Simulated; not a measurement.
Hf2S:
```yaml
crystal:
  lattice:
    - [3.43717, 0.00000, 0.00000]
    - [-1.71858, 2.97667, 0.00000]
    - [0.00000, 0.00000, 32.00000]
  atoms:
    - { symbol: Hf, position: [0.66667, 0.33333, 0.45480] }
    - { symbol: S, position: [0.00000, 0.00000, 0.50000] }
    - { symbol: Hf, position: [0.33333, 0.66667, 0.54520] }
```
Free-standing layer in the xy plane with vacuum along z and no interaction between images.

Relaxed with r²SCAN+D4.

All from plane-wave PAW r²SCAN+D4, unless another level is named. Give the electronic character.

metallic.

Next, the work function?

4.45 eV.

What about the gap with spin–orbit coupling?

none.

Space group P-3m1 (1T M2X-type). The layer was typed in or built on a layer type; whether it exists free-standing was not checked. The r²SCAN+D4 relaxation kept the symmetry of its start; whether a distortion lowers the energy is not shown. The run is not spin-polarised. Scalar-relativistic: spin–orbit coupling is off unless named, which matters more the heavier the elements.

Potentials: the later of the program's two PAW sets.
